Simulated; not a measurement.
## MgW2Se6 and its competing phases

Theory: DFT PBE, scalar-relativistic, plane waves, PAW. Settings: cutoff 420 eV, Γ-centred meshes spaced at most about 0.3 Å⁻¹, and about 0.25 Å⁻¹ or finer for metals (2π included), Gaussian smearing. No spin polarisation.

Formation energies are uncorrected and refer to the elements' standard structures at the same level.

These are static total energies at zero pressure. Weakly bound directions are ill-defined at this level, which has no dispersion term (WSe2 P6_3/mmc). These runs have no spin–orbit coupling, which can matter for W. The reference form of Se is held partly by dispersion forces, which this level lacks.

The competitors are the elements and 7 reference phases of this chemical system (from databases or known types: Mg5Se, MgSe, MgSe2, MgW, WSe, WSe2, WSe3), relaxed at the same level; other known phases may be missing.

The candidate was reached from: ordered vacancies on the A sites of perovskite.

```cif
data_structure
_symmetry_space_group_name_H-M 'Fm-3m'
_symmetry_Int_Tables_number 225
_cell_length_a 9.9173
_cell_length_b 9.9173
_cell_length_c 9.9173
_cell_angle_alpha 90.000
_cell_angle_beta 90.000
_cell_angle_gamma 90.000
_cell_volume 975.41
loop_
_atom_site_label
_atom_site_type_symbol
_atom_site_symmetry_multiplicity
_atom_site_Wyckoff_symbol
_atom_site_fract_x
_atom_site_fract_y
_atom_site_fract_z
_atom_site_occupancy
Mg1 Mg 4 a 0.00000 0.00000 0.00000 1
W1 W 8 c 0.25000 0.25000 0.75000 1
Se1 Se 24 d 0.00000 0.75000 0.75000 1
```

Question: Into what would it decompose?

Answer: Its formation energy is 0.144 eV/atom. The lowest competing mixture at this composition is this:

```json
{"phase": "Se", "space group": "-", "source": "element", "share of atoms": "0.1111", "ΔE_f (eV/atom)": "0.000"}
{"phase": "MgSe", "space group": "P6_3mc (No. 186)", "source": "Materials Project", "share of atoms": "0.2222", "ΔE_f (eV/atom)": "-1.261"}
{"phase": "WSe2", "space group": "P6_3/mmc (No. 194)", "source": "COD", "share of atoms": "0.6667", "ΔE_f (eV/atom)": "-0.561"}
```

The mixture lies at -0.654 eV/atom, and the candidate lies 0.80 eV/atom above it. The candidate matches no cell in the subsets of the Crystallography Open Database and the Materials Project at hand. The margin is far too high for a likely synthesis.
